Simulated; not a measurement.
MgNi3C:
```xyz
5
Lattice="3.7836 0.0000 0.0000 0.0000 3.7836 0.0000 0.0000 0.0000 3.7836" Properties=species:S:1:pos:R:3 pbc="T T T"
Mg     0.0000     0.0000     0.0000
Ni     0.0000     1.8918     1.8918
Ni     1.8918     0.0000     1.8918
Ni     1.8918     1.8918     0.0000
C      1.8918     1.8918     1.8918
```
The run started spin-polarised and ended ferromagnetic.

Relaxed with r²SCAN. Special points in fractions of this cell's reciprocal vectors: Γ (0.000, 0.000, 0.000); X (0.000, 0.500, 0.000); M (0.500, 0.500, 0.000); R (0.500, 0.500, 0.500).

Problem. List the band energies nearest the Fermi level at these points for r²SCAN (plane waves, PAW).

Solution. In eV from the Fermi level; about four levels below and three above (degenerate sets whole), none deeper than 8.9 eV; points with the same levels are listed once.

| k | below | above |
|---|---|---|
| Γ ↑ | -1.06 -1.06 -1.06 -0.74 | 3.39 5.22 5.22 |
| X ↑ | -1.28 -1.06 -0.06 -0.06 | 3.47 4.40 5.97 5.97 |
| M ↑ | -1.27 -0.60 -0.35 -0.35 | 1.13 4.94 5.82 5.82 |
| R ↑ | -1.23 -1.23 -1.23 -0.98 -0.98 -0.98 | 1.07 1.07 1.07 |
| Γ ↓ | -0.62 -0.62 -0.62 -0.45 | 3.51 5.33 5.33 |
| X ↓ | -1.43 -1.43 -1.01 -0.62 | 0.27 0.27 3.59 |
| M ↓ | -1.12 -0.50 -0.01 -0.01 | 1.46 5.01 5.93 5.93 |
| R ↓ | -1.19 -1.19 -0.62 -0.62 -0.62 | 1.38 1.38 1.38 |

Space group Pm-3m (anti-perovskite). The first step of the workflow began from a Materials Project structure, measured or hypothetical; the Crystallography Open Database files this formula in space group No. 221, but the cells were not matched. Its standing as an ambient phase is unchecked. Symmetry was held in the r²SCAN relaxation; its stability against distortions is not shown here. Spin order of the final state: ferromagnetic, the only order run, not a proven ground state; the real compound is a superconductor with no ferromagnetic order. The moment is 0.64 μB per cell on the 11×11×11 k-mesh used here and 0.52 μB on 9×9×9, so the spin splitting of the levels is not converged with the mesh. Other orbital occupations within this spin state were not tried. For itinerant 3d metals, meta-GGAs of the SCAN family and hybrids are commonly reported to give too large moments.

Potentials: the later of the program's two PAW sets.
